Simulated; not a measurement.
A starting guess for Hf:

```xyz
2
Lattice="0.0000 3.2906 3.2906 3.2906 0.0000 3.2906 3.2906 3.2906 0.0000" Properties=species:S:1:pos:R:3 pbc="T T T"
Hf     0.0000     0.0000     0.0000
Hf     1.6453     1.6453     1.6453
```

### Question
What pressure does r²SCAN in a plane-wave PAW code find here?

### Answer
-1.1 GPa.

### Question
Cell and atoms are relaxed under the start's symmetry. What changes?

### Answer
The volume shrinks by 5.7 % and the energy changes by -7 meV/atom; space group Fd-3m. Structure at the end of this first relaxation, on a coarse k-mesh:
```xyz
2
Lattice="0.0000 3.2265 3.2265 3.2265 0.0000 3.2265 3.2265 3.2265 0.0000" Properties=species:S:1:pos:R:3 pbc="T T T"
Hf     0.0000     0.0000     0.0000
Hf     1.6132     1.6132     1.6132
```

The start of the workflow was typed in or built on a structure type; neither database checked (COD, Materials Project) lists it. It is not the phase usual at ambient conditions (space group No. 194). The r²SCAN relaxation kept the symmetry of its start; its stability against distortions is not shown here. No spin polarisation was allowed. Spin–orbit coupling is left out wherever it is not named.

Potentials: the earlier of the program's two PAW sets. The files were generated under PBE; for other functionals the program regenerates the frozen cores, and for LDA and PBEsol the local potential too.
